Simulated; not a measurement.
## La2Pt2O7 — quadrupolar parameters

The cell is a computed structure from the Materials Project (it need not be an observed phase), atoms as given.

```
La Pt O
1.0
     0.00000    5.27175    5.27175
     5.27175    0.00000    5.27175
     5.27175    5.27175    0.00000
La Pt O
4 4 14
Direct
  0.62500 0.12500 0.12500
  0.12500 0.12500 0.12500
  0.12500 0.62500 0.12500
  0.12500 0.12500 0.62500
  0.62500 0.62500 0.12500
  0.62500 0.62500 0.62500
  0.62500 0.12500 0.62500
  0.12500 0.62500 0.62500
  0.70674 0.29326 0.29326
  0.70674 0.70674 0.29326
  0.29326 0.70674 0.29326
  0.00000 0.00000 0.00000
  0.70674 0.29326 0.70674
  0.95674 0.54326 0.54326
  0.29326 0.70674 0.70674
  0.54326 0.95674 0.54326
  0.25000 0.25000 0.25000
  0.95674 0.54326 0.95674
  0.54326 0.54326 0.95674
  0.95674 0.95674 0.54326
  0.54326 0.95674 0.95674
  0.29326 0.29326 0.70674
```

Sites (sets of like atoms) are named by element and the number of their first atom in this list.

The numbers come from a DFT calculation (PBE, plane waves and PAW, scalar-relativistic, 420 eV cutoff, Γ-centred 4×4×4 k-points, Fermi–Dirac smearing 0.02 eV).

V_zz is the principal component of the electric field gradient with the largest magnitude, η = (V_xx − V_yy)/V_zz and C_Q = eQV_zz/h.

¹³⁹La: I = 7/2, Q = 206.0 mb; 17O: I = 5/2, Q = -25.58 mb. Q values from Pyykkö, Mol. Phys. 116, 1328 (2018).

| site | atoms (order as listed) | first shell | V_zz (10²¹ V/m²) | η | C_Q (MHz) |
| --- | --- | --- | --- | --- | --- |
| La | 1, 2, 3, 4 | 8 O at 2.28–2.57 Å | -15.76 | 0.00 | -78.5 |
| Pt | 5, 6, 7, 8 | 6 O at 2.05 Å | 10.17 | 0.00 | – |
| O9 | 9, 10, 11, 13, 14, 15, … | 2 Pt at 2.05 Å, angle 130°; also 2 La at 2.57 Å | 12.63 | 0.99 | -7.81 |
| O12 | 12, 17 | 4 La at 2.28 Å | 0.00 | – | 0 |

An axis of threefold or higher order runs through La and Pt, so V_zz lies along it and η is zero. O12 sits on a cubic site, where every gradient vanishes.

Pt has no stable isotope with a ground-state quadrupole moment in the table, so no C_Q is given.

Spin–orbit coupling is left out, which by the program's warning shifts gradients at and beside Pt by some per cent, and by up to a factor of two. Where η is near 1 the sign of V_zz means little.

Cost: the run behind this (22 atoms in its input) took 38 s (wall time) on one thread of Arm Neoverse V2. Launch command: `dft run input.yaml --threads 1 --pin off --max-ram 2560MiB --backend cpu --events-out ev --progress --plain --runs-dir out`. The host was shared with other jobs. The program was a development build.
